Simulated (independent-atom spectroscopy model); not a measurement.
Ion backscattering of Na₂AlFeSi₄O₁₂

Material: Na₂AlFeSi₄O₁₂, density 3.335 g/cm³ (from a DFT-relaxed cell). Calculated for a thin film: kinematic factor at the mean atomic weight, Rutherford cross section in the laboratory frame with L'Ecuyer screening, area = atoms × cross section. Energy loss, isotope splitting and nuclear resonances are left out, resolution is ideal, and atoms about as light as the ion give no peak.

Conditions: 2 MeV ⁴He ions, scattering angle 150°.

```
energy (keV)  assignment  relative intensity  kinematic factor  cross section (b/sr)
         770           O                90.8            0.3848                0.0850
        1037          Na                30.3            0.5185                 0.170
        1145          Al                21.5            0.5724                 0.242
        1170          Si               100.0            0.5852                 0.281
        1530          Fe                88.4            0.7649                 0.993
```
